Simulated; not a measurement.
K2MoCl6 in space group Fm-3m (No. 225; Mo on 4a, Cl on 24e, K on 8c) at seven volumes, the unnamed program at the r²SCAN level (PAW), atoms relaxed at each in a fixed cubic cell. One row is withheld.

```
V (Å³/atom)  P (GPa)
-----------  -------
23.688          2.38
24.469          1.39
25.250          0.62
26.031          0.00
26.811         -0.47
27.592             ?
28.373         -1.14
```

Task: Fit the shown pressures and predict the withheld one.

Result: P = (3/2)B₀(x^(7/2) − x^(5/2))[1 + (3/4)(B′ − 4)(x − 1)] with x = (V₀/V)^(2/3). Least squares on the six rows gives V₀ = 26.037 Å³/atom, B₀ = 18.1 GPa, B′ = 7.11. At V = 27.592, x = 0.9621 and P = -0.85 GPa. The run itself gave -0.85 GPa.

The workflow started from an entry of the Crystallography Open Database (COD). Whether it is the stable phase at ambient conditions was not checked. The cell was relaxed with r²SCAN under the symmetry of its start; whether a distortion lowers the energy is not shown. No spin polarisation was allowed, though Mo(IV) is 4d² and should carry a local moment, so the fit describes a non-magnetic state and not the expected ground state.

Potentials: the later of the program's two PAW sets.
